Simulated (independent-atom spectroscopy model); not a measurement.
# X-ray reflectivity of La / HfO₂ / ZrO₂ / GaAs

Simulated: specular X-ray reflectivity by Parratt recursion with Névot-Croce roughness and Henke factors; no beam divergence or background; θ is the grazing angle of incidence, not 2θ. Photon energy 8047.8 eV; layers from the top.

```
layer  density (g/cm³)  thickness (nm)  roughness of its top (nm)
   La             5.47            3.21                       0.68
 HfO₂              8.6            3.09                       0.37
 ZrO₂             5.39            6.87                       0.32
 GaAs             5.32       substrate                       0.42
```

(θ (°), log₁₀ R): (0.100, -0.04), (0.150, -0.06), (0.200, -0.09), (0.250, -0.12), (0.300, -0.20), (0.350, -0.61), (0.400, -0.99), (0.450, -1.36), (0.500, -1.70), (0.550, -2.01), (0.600, -2.35), (0.650, -2.79), (0.700, -3.47), (0.750, -4.00), (0.800, -3.48), (0.850, -3.22), (0.900, -3.12), (0.950, -3.11), (1.000, -3.14), (1.050, -3.18), (1.100, -3.24), (1.150, -3.32), (1.200, -3.44), (1.250, -3.61), (1.300, -3.85), (1.350, -4.14), (1.400, -4.46), (1.450, -4.68), (1.500, -4.72), (1.550, -4.72), (1.600, -4.75), (1.650, -4.82), (1.700, -4.88), (1.750, -4.93), (1.800, -4.96), (1.850, -5.01), (1.900, -5.07), (1.950, -5.15), (2.000, -5.22), (2.050, -5.27), (2.100, -5.30), (2.150, -5.33), (2.200, -5.35), (2.250, -5.37), (2.300, -5.39), (2.350, -5.40), (2.400, -5.43), (2.450, -5.48), (2.500, -5.56), (2.550, -5.68), (2.600, -5.85), (2.650, -6.07), (2.700, -6.36), (2.750, -6.70), (2.800, -7.11), (2.850, -7.60), (2.900, -8.21), (2.950, -8.46), (3.000, -7.92), (3.050, -7.51)

The reflectivity stays below one half from 0.35° on. Away from its ends the grid shows 2 minima deeper than 0.02 in log₁₀ R, and log₁₀ R is -7.5 at 3.05°.
